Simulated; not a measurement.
A distorted cell of YN (rock salt):

```
CELL_PARAMETERS angstrom
      0.00000     2.50403     2.35379
      2.50403     0.00000     2.35379
      2.50403     2.50403     0.00000
ATOMIC_POSITIONS crystal
  Y  0.00000 0.00000 0.00000
  N  0.50000 0.50000 0.50000
```

Calculation: PBE (plane waves to 420 eV, PAW, scalar-relativistic). k mesh 12×12×12 (Γ-centred), Fermi-Dirac smearing 0.05 eV. Energies are smeared free energies. Compression counts positive. As the smearing reaches across the gap at some points, the response to shear is sensitive to the k mesh, so small differences along c/a are uncertain. The relaxation of YN began in P3_121 and ended in this group. YN is run without spin polarisation. YN was relaxed with its symmetry unable to fall.

### Question
Give the stress tensor in GPa and the pressure.

### Answer
```
   -4.0      0.0      0.0
    0.0     -4.0      0.0
    0.0      0.0     12.2
```
The pressure, a third of the trace, is 1.4 GPa.

### Question
It is the relaxed cell deformed to V/V₀ = 1.000, (c/a)/(c/a)₀ = 0.940, c along z, fractional positions held. What is its energy relative to the relaxed cell?

### Answer
29 meV/atom.

(Under strain, the slope of the energy per volume gives the stress and its curvature an elastic modulus.)
